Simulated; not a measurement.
An input:

Input:
```yaml
crystal:
  lattice:
    - [3.9836984102, 0.0, 0.0]
    - [0.0, 5.1964230794, 0.0]
    - [-3.9444241713, 0.0, 4.0186277864]
  atoms:
    - { symbol: Ag, position: [0.0, 0.5, 0.5] }
    - { symbol: Ag, position: [0.0, 0.0, 0.0] }
    - { symbol: F, position: [0.5032901984, 0.7503053464, 0.111357282] }
    - { symbol: F, position: [0.4967098016, 0.2496946536, 0.888642718] }
    - { symbol: F, position: [0.4967098016, 0.2503053464, 0.388642718] }
    - { symbol: F, position: [0.5032901984, 0.7496946536, 0.611357282] }
kpoints:
  mp_grid: { grid: [14, 8, 10] }
hamiltonian:
  xc: r2scan
  dispersion: d4
  pseudopotentials: { kind: paw }
scf:
  occupations: { method: gaussian, width: 0.05 }
relax:
  f_tol: 0.002
  max_steps: 60
  cell: { stress_tol: 0.015 }
output: { eigenvalues: true }
```

Question: How many symmetry operations and irreducible k-points will the run report?

Answer: 4 operations, 360 of 1120 k-points.

Question: With a cutoff of 500 eV, how many plane waves at Γ?

Answer: 2107.

It took very roughly 14 core-minutes on shared server cores.

The starting cell is slightly distorted and monoclinic, hence the 4 operations; the relaxed cell counts as space group Cmce within a tolerance. The workflow started from a Materials Project entry (that database holds measured and hypothetical structures alike); the Crystallography Open Database copy checked does not list it. COD files the formula under space group No. 14, 61. Whether it is the stable phase at ambient conditions was not checked. The r²SCAN+D4 relaxation kept the symmetry of its start; its stability against distortions is not shown here. The run is not spin-polarised.

Potentials: the later of the program's two PAW sets.

The program is a plane-wave DFT code.
